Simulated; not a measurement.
LiF:
Space group Fm-3m (No. 225); a = 4.0066 Å, b = 4.0066 Å, c = 4.0066 Å, α = 90.00°, β = 90.00°, γ = 90.00°

```tsv
atom	site	symmetry	x	y	z
Li	4a	m-3m	0.0000	0.0000	0.0000
F	4b	m-3m	0.5000	0.5000	0.5000
```
(The calculation used a cell of 2 atoms; values per cell refer to that cell.)

This is the PBEsol-relaxed structure.

All from plane-wave PAW PBEsol, unless another level is named. Predict the Debye temperature from the elastic constants.

724 K.

Predict the elastic constants (relaxed ions, GPa).

C11 = 125, C12 = 45.0, C44 = 62.0.

Symmetry was held in the PBEsol relaxation.

Potentials: the earlier of the program's two PAW sets. The files were generated under PBE; for other functionals the program regenerates the frozen cores, and for LDA and PBEsol the local potential too.
